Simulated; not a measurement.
A starting guess for InP:

```xyz
2
Lattice="3.1791 0.0000 0.0000 0.0000 3.1791 0.0000 0.0000 0.0000 3.1791" Properties=species:S:1:pos:R:3 pbc="T T T"
In     0.0000     0.0000     0.0000
P      1.5896     1.5896     1.5896
```

Problem. What pressure does the unnamed program at the r²SCAN level (PAW) find here?

Solution. 26.7 GPa.

Problem. Cell and atoms are relaxed under the start's symmetry. What changes?

Solution. The volume grows by 24.7 % and the energy changes by -268 meV/atom; space group Pm-3m. Structure at the end of this first relaxation, on a coarse k-mesh:
```xyz
2
Lattice="3.4219 0.0000 0.0000 0.0000 3.4219 0.0000 0.0000 0.0000 3.4219" Properties=species:S:1:pos:R:3 pbc="T T T"
In     0.0000     0.0000     0.0000
P      1.7110     1.7110     1.7110
```

A made-up cell: these elements were put on the sites of a structure type; neither database checked (COD, Materials Project) lists it. It is not the phase usual at ambient conditions (space group No. 216). Symmetry was held in the r²SCAN relaxation; its stability against distortions is not shown here.

Potentials: the earlier of the program's two PAW sets. The files were generated under PBE; for other functionals the program regenerates the frozen cores, and for LDA and PBEsol the local potential too.
